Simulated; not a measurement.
InPt3:
```
CELL_PARAMETERS angstrom
      4.04902     0.00000     0.00000
      0.00000     4.04902     0.00000
      0.00000     0.00000     4.04902
ATOMIC_POSITIONS crystal
  Pt 0.50000 0.50000 0.00000
  Pt 0.00000 0.50000 0.50000
  Pt 0.50000 0.00000 0.50000
  In 0.00000 0.00000 0.00000
```

Relaxed with PBE.

Q: Which orbitals make up the states near the Fermi level in DFT-PBE with PAW potentials?

A: Within 0.5 eV of the Fermi level: Pt 5d 81 %, In 5s 6 %. Projections are on Löwdin-orthogonalised atomic valence shells; empty p or d shells of many metals are not among them.

Q: Tabulate the density of states.

A: States/eV per cell of 4 atoms, in 0.25 eV bins, energy from the Fermi level.

```
E (eV)  total  Pt 5d  In 5p  Pt 6s
------  -----  -----  -----  -----
-7.85    0.76   0.07   0.11   0.30
-7.60    0.91   0.12   0.12   0.30
-7.35    1.45   0.47   0.13   0.26
-7.10    1.39   0.52   0.11   0.18
-6.85    0.64   0.18   0.10   0.14
-6.60    0.51   0.12   0.13   0.16
-6.35    0.72   0.20   0.20   0.24
-6.10    2.19   1.08   0.39   0.51
-5.85    3.43   1.99   0.47   0.62
-5.60    1.74   0.99   0.28   0.35
-5.35    2.14   1.28   0.37   0.43
-5.10    3.77   2.70   0.50   0.47
-4.85    4.19   3.62   0.22   0.27
-4.60    7.21   6.52   0.29   0.28
-4.35    7.14   6.39   0.37   0.26
-4.10    5.57   4.88   0.40   0.18
-3.85    5.23   4.51   0.41   0.21
-3.60    5.51   4.85   0.43   0.12
-3.35    7.06   6.38   0.42   0.13
-3.10    6.56   5.88   0.41   0.13
-2.85    3.70   3.25   0.28   0.09
-2.60    4.02   3.51   0.26   0.12
-2.35    3.22   2.90   0.16   0.08
-2.10    5.35   5.03   0.11   0.12
-1.85    8.37   8.05   0.09   0.11
-1.60    9.88   9.37   0.13   0.25
-1.35    6.55   5.94   0.12   0.37
-1.10    5.42   4.90   0.15   0.22
-0.85    3.96   3.55   0.11   0.11
-0.60    4.07   3.12   0.17   0.21
-0.35    3.12   2.39   0.12   0.20
-0.10    3.78   3.23   0.11   0.12
0.15     2.46   2.02   0.12   0.06
0.40     1.11   0.88   0.10   0.01
0.65     0.24   0.15   0.07   0.00
0.90     0.36   0.21   0.12   0.01
1.15     0.66   0.36   0.22   0.04
1.40     1.91   1.08   0.55   0.20
1.65     2.29   1.12   0.69   0.30
1.90     1.72   0.70   0.55   0.25
2.15     1.40   0.48   0.46   0.23
2.40     1.28   0.38   0.42   0.23
2.65     1.20   0.31   0.40   0.24
2.90     1.13   0.25   0.36   0.25
3.15     1.08   0.22   0.30   0.26
3.40     1.46   0.29   0.31   0.40
3.65     1.48   0.25   0.32   0.47
3.90     1.06   0.16   0.28   0.31
4.15     1.26   0.21   0.26   0.54
4.40     1.34   0.19   0.29   0.55
4.65     1.60   0.18   0.38   0.60
```

Space group Pm-3m (Cu3Au type). The workflow started from an entry of the Crystallography Open Database (COD). Its standing as an ambient phase is unchecked. The cell was relaxed with PBE under the symmetry of its start; its stability against distortions is not shown here. No spin polarisation was allowed. Scalar-relativistic: spin–orbit coupling is off unless named, which matters more the heavier the elements.

Potentials: the later of the program's two PAW sets.
